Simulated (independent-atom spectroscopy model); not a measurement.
X-ray fluorescence of Yb₃Si₅

Material: Yb₃Si₅, density 6.25 g/cm³ (from a DFT-relaxed cell). Simulated primary fluorescence of a thick homogeneous sample (Sherman equation, xraylib cascade cross sections); no secondary enhancement or detector response. Only a fixed set of main lines is modelled (Kα, Kβ; from Sc Lℓ, Lη, Lα, Lβ1-4,6,15, Lγ1-3; from Gd Mα and Mβ, which are rough), and Siegbahn partners within 80 eV are merged at their weighted mean. Lines under 1 keV or 0.3 % are left out.

Conditions: 15 keV photons, incidence 45°, take-off 45° from the surface.

```csv
energy (keV),assignment,relative intensity,depth (μm)
1.522,"Yb Mα1,2",3.3,0.91
1.570,Yb Mβ,0.38,0.38
6.545,Yb Lℓ,3.6,3.7
7.411,"Yb Lα1,2",100.0,4.5
7.580,Yb Lη,1.7,4.7
8.313,Yb Lβ4,11.6,5.3
8.402,Yb Lβ1,72.0,5.4
8.456,Yb Lβ6,1.3,5.5
8.537,Yb Lβ3,16.0,5.5
8.757,"Yb Lβ2,15",21.7,5.7
9.780,Yb Lγ1,9.5,4.0
10.121,"Yb Lγ2,3",4.3,3.5
```

The depth is the 1/e sampling depth of each line in this geometry.

No peak is listed for Si: its lines are not excited, lie outside the range or fall under the cut.
